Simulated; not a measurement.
**zincblende-structured RaTe**

The computed numbers are results of r²SCAN, scalar-relativistic (no spin polarisation) in a plane-wave PAW code at 600 eV, 6×6×6 k-mesh, Gaussian smearing of 0.05 eV; PAW files: the program's generated set soft_2.

```xyz
2
Lattice="0.0000 4.0184 4.0184 4.0184 0.0000 4.0184 4.0184 4.0184 0.0000" Properties=species:S:1:pos:R:3 pbc="T T T"
Ra    0.0000    0.0000    0.0000
Te    2.0092    2.0092    2.0092
```

This is a trial structure: the heavier alkaline earths' oxides and chalcogenides take the rock-salt structure.

The cell has space group F-43m (read at 0.01 Å). In it the stress is 0.00, 0.00, 0.00, 0.00, 0.00, 0.00 GPa and the largest force component 0.000 eV/Å. Each change below starts from this cell, without further relaxation. Stress is in GPa, positive in compression, in the order xx, yy, zz, yz, xz, xy; energies are counted from the cell above.

Task: What happens when atom 1 (Ra) is moved by 0.20 Å along x?

Result: The energy changes by 55.1 meV per cell, and the force on it along the shift is -0.550 eV/Å (−F/u = 2.75 eV/Å²). Stress: 0.02, 0.28, 0.28, 1.21, 0.00, 0.00. The gap on the mesh goes from 2.46 eV to 2.43 eV.
```tsv
atom	Fx (eV/Å)	Fy	Fz
Ra1	-0.550	0.000	0.000
Te2	0.550	0.000	0.000
```
In a harmonic crystal the energy would rise by −½F·u = ½ × 2.75 × 0.20² eV = 55.0 meV, which matches.

Task: What stress follows from an engineering strain of 3 % in xz, atoms carried along?

Result: 0.02, 0.02, 0.02, 0.00, -0.41, 0.00 GPa; the energy changes by 5.0 meV per cell. The gap on the mesh goes from 2.46 eV to 2.45 eV.
| atom | Fx (eV/Å) | Fy | Fz |
| --- | --- | --- | --- |
| Ra1 | 0.000 | 0.145 | 0.000 |
| Te2 | 0.000 | -0.145 | 0.000 |
The change of the stress over the strain gives a clamped-atom stiffness of about 13.8 GPa for this component.
In a harmonic crystal the energy would rise by V(½Cε² − σ₀ε), with σ₀ the stress of the unstrained cell, = 5.0 meV, which matches.

Task: All atoms and the cell are disturbed at random:
```
CELL_PARAMETERS angstrom
0.02142 4.07378 4.04921
4.03247 0.03510 4.03553
4.07667 4.10430 -0.00910
ATOMIC_POSITIONS crystal
Ra 0.00643 0.99878 0.99104
Te 0.24357 0.25122 0.25896
```
Give the energy change, the stress and the forces.

Result: 15.1 meV per cell; stress -0.44, -0.42, -0.42, -0.43, -0.04, 0.02 GPa. The gap on the mesh goes from 2.46 eV to 2.42 eV.
```tsv
atom	Fx (eV/Å)	Fy	Fz
Ra1	0.213	0.039	-0.045
Te2	-0.214	-0.040	0.045
```

Semilocal functionals underestimate band gaps, commonly by a third or more. Spin–orbit coupling, which matters for such heavy elements, is left out.

Run times: 4 timed runs behind this (r2SCAN single point; inputs of 2 atoms) took 8.3 to 20 s of wall time each, on 2 threads of AMD EPYC 9R45 (Zen 5). Launch command: `dft run input.yaml --threads 2 --pin off --max-ram 3072MiB --backend cpu --events-out ev --progress --plain --runs-dir out`. The hosts were shared, and the program was a development build.
